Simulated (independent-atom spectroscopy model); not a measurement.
Simulated ion backscattering from a thin film (Rutherford cross sections with L'Ecuyer screening, mean atomic weights, no energy loss or resonances); ideal resolution, and atoms about as light as the ion give no peak. Conditions: 2 MeV ⁷Li ions, scattering angle 170°.

**Question.** Every element of the compound shows at least one peak. Which elements are present, and in what ratio?

```csv
energy (keV),relative intensity
695,87.3
1242,100.0
1454,93.3
```

In this model the signal per atom, relative to the largest, is 0.104 for the peak at 695, 0.536 for the peak at 1242, 1.00 for the peak at 1454.

**Answer.** SrAl₉Ni₂. Assignments: 695 Al, 1242 Ni, 1454 Sr. Intensity over signal per atom gives Al 87.3/0.104 ≈ 840, Ni 100.0/0.536 ≈ 190, Sr 93.3/1.00 ≈ 93, in the ratio 9 : 2 : 1.
